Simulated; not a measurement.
### Question
Free-standing sheets of BrGe, capped honeycomb (chair)-type layer and CuF2, flat square MX2-type layer are relaxed with DFT-r²SCAN+D4 with PAW potentials. Aligned at the vacuum level, what band offsets and what type of junction result?

### Answer
BrGe: VBM -5.86, CBM -5.46 eV; CuF2: VBM -7.16, CBM -5.17 eV. Valence offset 1.29 eV (BrGe higher), conduction offset 0.30 eV (BrGe lower): type I (straddling).

Natural alignment of Kohn–Sham levels: no interface dipole, strain or quasiparticle shift.

Spin orders computed, not proven ground states: CuF2, flat square MX2-type layer antiferromagnetic. All cells were relaxed under the symmetry of their starts (and spin orders); stability against distortions was not tested throughout. No Hubbard U is applied. Spin–orbit coupling is left out wherever it is not named. Constructed layers (a layer type filled with these elements): BrGe, capped honeycomb (chair)-type layer; CuF2, flat square MX2-type layer.

Potentials: the later of the program's two PAW sets.

Edges and masses are those of Kohn–Sham bands, whose gap is no quasiparticle gap.
